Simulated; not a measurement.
MgAl2C2:
```xyz
5
Lattice="3.3909 0.0000 0.0000 -1.6955 2.9366 0.0000 0.0000 0.0000 5.8247" Properties=species:S:1:pos:R:3 pbc="T T T"
Mg     0.0000     0.0000     0.0000
Al     1.6955     0.9789     2.0388
Al     0.0000     1.9578     3.7858
C      0.0000     1.9578     1.5733
C      1.6955     0.9789     4.2513
```

Relaxed with PBE. Special points in fractions of this cell's reciprocal vectors: Γ (0.000, 0.000, 0.000); M (0.500, 0.000, 0.000); K (0.333, 0.333, 0.000); A (0.000, 0.000, 0.500); L (0.500, 0.000, 0.500); H (0.333, 0.333, 0.500).

Task: List the band energies nearest the valence-band maximum at these points for DFT-PBE with PAW potentials.

Result: In eV from the valence-band maximum; about four levels below and three above (degenerate sets whole), none deeper than 8.9 eV; points with the same levels are listed once.

```
k                          below                above
-  -----------------------------  -------------------
Γ  -1.08 -1.08 -0.24 -0.20 -0.20  3.18 4.45 6.63 6.63
M        -3.63 -2.54 -2.11 -1.03       2.02 4.29 4.64
K  -4.76 -4.76 -3.30 -2.58 -2.58       2.41 5.85 5.85
A        -0.91 -0.91 -0.41 -0.41       4.31 5.23 6.50
L        -2.33 -1.88 -1.53 -1.39       1.86 3.55 3.98
H        -5.15 -4.06 -1.10 -1.10       3.46 3.46 4.30
```

Space group P-3m1. The first step of the workflow began from a Materials Project structure, measured or hypothetical; the Crystallography Open Database copy checked does not list it. Its standing as an ambient phase is unchecked. Symmetry was held in the PBE relaxation; its stability against distortions is not shown here.

Potentials: the later of the program's two PAW sets.
